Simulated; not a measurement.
## Two states of NiF$_{3}$

```yaml
crystal:
  lattice:
    - [4.61989, 0.00000, 0.00000]
    - [-2.30995, 4.00095, 0.00000]
    - [-2.30995, 1.33365, 4.37334]
  atoms:
    - { symbol: Ni, position: [0.00000, 0.00000, 0.00000] }
    - { symbol: Ni, position: [0.50000, 0.50000, 0.50000] }
    - { symbol: F, position: [0.91000, 0.75000, 0.75000] }
    - { symbol: F, position: [0.25000, 0.41000, 0.75000] }
    - { symbol: F, position: [0.59000, 0.09000, 0.75000] }
    - { symbol: F, position: [0.09000, 0.25000, 0.25000] }
    - { symbol: F, position: [0.75000, 0.59000, 0.25000] }
    - { symbol: F, position: [0.41000, 0.91000, 0.25000] }
```

Single point with r2SCAN. Cutoff 500 eV, PAW datasets, 5×5×5 Γ-centred k mesh, fermi-dirac filling (width 0.1 eV).

State A: Ni1 up, Ni2 down (collinear spin). State B: Ni1 up, Ni2 up (collinear spin).

Problem. Compare the two self-consistent states.

Solution. State B is lower by 69.9 meV an atom at zero smearing; in free energy at this smearing B lies -67.7 meV an atom from A.

```tsv
state	free energy (meV/atom)	largest moment in a small sphere (μB)	net moment (μB/cell)	gap on mesh (eV)	pressure (GPa)	largest force (eV/Å)
A	67.7	1.97	0.00	0.27	5.1	0.26
B	0.0	0.94	2.00	0.08 (under the smearing)	-1.8	0.41
```

Origin: a known structure type with other elements, at an estimated volume, so it need not be a known compound. Caveats: semilocal functionals often miss the gap of such magnets; the k mesh is coarse if the cell is a metal; the gap is not wide against the smearing.

Cost: of two timed runs behind this (inputs of 8 atoms), the shorter took 84 s of wall time and the longer 9.4 min, on one thread (processor not recorded). The program was a development build.
